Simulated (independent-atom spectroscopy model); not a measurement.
Simulated: angle-resolved photoelectron peak ratio of a uniform film on a substrate, with effective attenuation lengths from TPP-2M inelastic mean free paths (nominal band gaps) corrected for elastic scattering by the single-scattering albedo, Dirac-Hartree-Slater cross sections, magic-angle geometry in the dipole approximation. Angles are from the surface normal. Film LiF (2.62 g/cm³) on SiO₂ (2.2 g/cm³), photon energy 1486.7 eV, peaks F 1s (film) and O 1s (substrate).

Attenuation lengths: 2.94 nm for the film peak in the film, 3.42 nm for the substrate peak in the film and 2.59 nm in the substrate.

Question: The model is R = R∞·[1 − exp(−d/(L_f cos θ))]/exp(−d/(L_s cos θ)), with L_f and L_s the lengths of the film and substrate peaks in the film, and R∞ = 2.380 the ratio of the two bulk signals. How thick is the film?

```tsv
emission angle (°)	film/substrate ratio
0	2.39
10	2.43
20	2.59
30	2.89
40	3.44
45	3.86
50	4.46
55	5.33
```

Answer: d = 2.2 nm. At normal emission 1 − exp(−d/L_f) = 0.526 and exp(−d/L_s) = 0.525, which gives R ≈ 2.39.
